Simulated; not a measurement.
YSi2:
Space group P6/mmm (No. 191); a = 4.060 Å, b = 4.060 Å, c = 3.909 Å, α = 90.00°, β = 90.00°, γ = 120.00°

```tsv
atom	site	symmetry	x	y	z
Y	1a	6/mmm	0.0000	0.0000	0.0000
Si	2d	-6m2	0.3333	0.6667	0.5000
```

Relaxed with PBEsol.

Task: Decompose the optical modes at the zone centre into irreducible representations, and say which are infrared and Raman allowed.

Result: Point group 6/mmm: Γ_opt = A2u + B1g + E1u + E2g. Infrared: A2u, E1u. Raman: E2g.

Task: Assign frequencies (DFPT, DFT-PBEsol with PAW potentials).

Result: B1g 130, E1u 179, A2u 265, E2g 424 cm⁻¹.

Subscripts of B labels follow the axes of the standard setting.

Its axis ratio c/a = 0.96 departs by over 6 % from that of the usual cell of this phase: another minimum, or an error of the functional. The PBEsol relaxation kept the symmetry of its start. At this level the phase is mechanically unstable. No spin polarisation was allowed. As this level gives no gap, phonon frequencies hold no LO–TO term and depend on the k-mesh and smearing (Fermi–Dirac, 0.1 eV here).

Potentials: the later of the program's two PAW sets.
